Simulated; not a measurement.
## BiTe3 and its competing phases

Method: DFT PBE, scalar-relativistic, plane waves, PAW. Settings: cutoff 420 eV, Γ-centred meshes spaced at most about 0.3 Å⁻¹, and about 0.25 Å⁻¹ or finer for metals (2π included), Gaussian smearing. No spin polarisation.

Formation energies are uncorrected and refer to the elements' standard structures at the same level.

Temperature and zero-point effects are left out. No dispersion correction is applied, so the spacing and binding between layers, chains or molecules are poorly described (Bi2Te3 R-3m). These runs have no spin–orbit coupling, which can matter for Bi and Te. In BiTe3 Pm-3m an odd number of electrons in the primitive cell allows no gap without spin; a larger cell or a magnetic state could open one. The reference form of Te is held partly by dispersion forces, which this level lacks.

The competitors are the elements and 6 reference phases of this chemical system (from databases or known types: Bi2Te, Bi2Te3, Bi4Te3, Bi8Te9, BiTe, BiTe3), relaxed at the same level; other known phases may be missing.

The candidate was reached from: random cell.

```xyz
4
Lattice="6.0325 0.0000 0.0000 0.0000 6.0325 0.0000 0.0000 0.0000 6.0325" Properties=species:S:1:pos:R:3 pbc="T T T"
Bi    3.0162    3.0162    3.0162
Te    0.0000    3.0162    3.0162
Te    3.0162    0.0000    3.0162
Te    3.0162    3.0162    0.0000
```

The lowest competing mixture at this composition:

```tsv
phase	space group	source	share of atoms	ΔE_f (eV/atom)
Te	-	element	0.3750	0.000
Bi2Te3	R-3m (No. 166)	COD	0.6250	-0.241
```

Question: What are the hull's energy here, the candidate's formation energy and its margin?

Answer: The hull lies at -0.151 eV/atom, the weighted sum of the last column. The candidate has 0.647 eV/atom, which is 0.80 eV/atom above it. The candidate matches no cell in the subsets of the Crystallography Open Database and the Materials Project at hand. The margin is far too high for a likely synthesis. It has the ReO3 type.
